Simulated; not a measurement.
MgAgF$_{3}$ (Pm-3m), a vibration from a frozen displacement

Method: DFT PBEsol, scalar-relativistic, plane waves, PAW. Cutoff 420 eV, Γ-centred 8×8×8 k-points, Gaussian smearing of 0.05 eV. No spin polarisation. Energies are free energies at this smearing, counted from the undisturbed cell; pressure is positive in compression.

The undisturbed cell (as given, not relaxed at this level; it stands at -4.2 GPa, and it needn't be the usual structure):

```
Mg Ag F
1.0
     3.98822    0.00000    0.00000
     0.00000    3.98822    0.00000
     0.00000    0.00000    3.98822
Mg Ag F
1 1 3
Cartesian
  0.0000 0.0000 0.0000
  1.9941 1.9941 1.9941
  1.9941 0.0000 0.0000
  0.0000 1.9941 0.0000
  0.0000 0.0000 1.9941
```

Atom 3 (F) is moved by x along the Cartesian unit vector (0.000, 1.000, 0.000); the cell and all other atoms stay fixed. The cell's volume is 63.44 Å³; the moved atoms weigh 18.998 u together and the others 170.170 u. Some rows repeat others by symmetry and weren't run.

```
  x (Å)  ΔE (meV/cell) total force on the moved atoms along the move (eV/Å) pressure (GPa)
-0.4500         166.59                                                0.8317         -3.7144
-0.4050         131.72                                                0.7192         -3.8345
-0.3600         101.73                                                0.6149         -3.9327
-0.3150          76.26                                                0.5183         -4.0119
-0.2700          54.97                                                0.4291         -4.0746
-0.2250          37.54                                                0.3466         -4.1231
-0.1800          23.68                                                0.2699         -4.1596
-0.1350          13.17                                                0.1980         -4.1857
-0.0900           5.81                                                0.1299         -4.2030
 0.0000           0.00                                                0.0000         -4.2161
 0.0900           5.81                                               -0.1299         -4.2030
 0.1350          13.17                                               -0.1980         -4.1857
 0.1800          23.68                                               -0.2699         -4.1596
 0.2250          37.54                                               -0.3466         -4.1231
 0.2700          54.97                                               -0.4291         -4.0746
 0.3150          76.26                                               -0.5183         -4.0119
 0.3600         101.73                                               -0.6149         -3.9327
 0.4050         131.72                                               -0.7192         -3.8345
 0.4500         166.59                                               -0.8317         -3.7144
```

Problem. What frequency belongs to this motion?

Solution. The force constant is k = −dF/dx = 1.443 eV/Å², from the parabola through x = -0.0900, 0 and 0.0900. In every cell the moved atoms swing against the rest, so the mass is μ = m₁m₂/(m₁ + m₂) = 17.090 u, and ν̃ = 521.5 cm⁻¹ × √(|k|/μ) = 152 cm⁻¹, at this cell's pressure of -4.2 GPa. The pattern needn't be a normal mode: ν̃² is then a weighted mean of the squared nonzero frequencies at the zone centre of this cell, taken without macroscopic field, so it lies between the lowest and the highest of them.

Problem. How far does the harmonic law reach?

Solution. At x = -0.450 Å, kx²/2 = 146.14 meV against the computed 166.59 meV (+14.0 %): the well stiffens in this direction at large amplitude.

Problem. The pressure changes with x². What does that say about the frequency under compression?

Solution. With E = k(V)x²/2, k ∝ V^(−2γ) and x scaling with the cell as V^(1/3), P − P0 = −∂E/∂V = (2γ − 2/3) ΔE/V. At x = 0.1350 Å, V(P − P0) = 63.44 × 0.03040 / 160.2 eV = 12.04 meV and ΔE = 13.17 meV, so γ = 1/3 + V(P − P0)/(2ΔE) = 0.79. This is the Grüneisen parameter of the motion under uniform scaling of the cell: shrinking the cell evenly by 1 % in volume raises the frequency by about 0.79 %.

Many cubic perovskites lower their energy by tilts or polar distortions; a scan of this one displacement doesn't rule them out.

Cost: 10 of the runs behind this (PBEsol single point; inputs of 5 atoms) needed 3.6 to 29 s of wall time each (median 19 s), on 2 threads of Arm Neoverse N1. Launch command: `dft run input.yaml --threads 2 --pin off --max-ram 2560MiB --backend cpu --events-out ev --progress --plain --runs-dir out`. The hosts were shared with other jobs. The program was a development build.
